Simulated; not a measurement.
Data:

WO3 (space group Pbcm)

```xyz
16
Lattice="3.8859 0.0000 0.0000 0.0000 7.6568 0.0000 0.0000 0.0000 7.4766" Properties=species:S:1:pos:R:3 pbc="T T T"
W      3.6675     7.4485     5.6074
W      0.2184     0.2083     1.8691
W      3.6675     4.0367     1.8691
W      0.2184     3.6201     5.6074
O      3.8623     5.8154     1.8691
O      0.0236     1.8413     5.6074
O      3.8623     5.6697     5.6074
O      0.0236     1.9870     1.8691
O      1.9851     0.0891     1.8691
O      1.9008     7.5677     5.6074
O      1.9851     3.7393     5.6074
O      1.9008     3.9174     1.8691
O      0.0000     0.0000     3.7383
O      0.0000     0.0000     0.0000
O      0.0000     3.8284     3.7383
O      0.0000     3.8284     0.0000
```

This relaxed cell (volume V₀) is scaled evenly in all directions, its shape held. The atoms relax within the cell's symmetry.

Level of theory: PBEsol (plane waves to 420 eV, PAW, scalar-relativistic). k mesh 7×4×4 (Γ-centred), Fermi-Dirac smearing 0.05 eV. Energies are smeared free energies. Compression counts positive. With the shape held, the modulus is that of even scaling; a crystal free to change shape is softer. Spin-orbit coupling is left out, though W is heavy. This structure of WO3 comes from the Materials Project and wasn't matched to a measured cell, so whether it has been observed is unchecked; the measured cells at hand have space group No. 2 or 14 or 129 (the last is the high-temperature tetragonal phase). WO3 is run without spin polarisation. WO3 was relaxed with its symmetry unable to fall. The zero of ΔE is the relaxed starting cell.

The scan covers V/V₀ from 0.840 to 1.160 in 9 points.

**Question.** What is the fitted pressure derivative B₀′?

**Answer.** 5.6.

**Question.** What bulk modulus at fixed cell shape B₀ follows from a third-order Birch-Murnaghan fit?

**Answer.** 165 GPa.

(A scan under strain: stresses follow from slopes of the energy per volume, elastic moduli from its curvatures.)
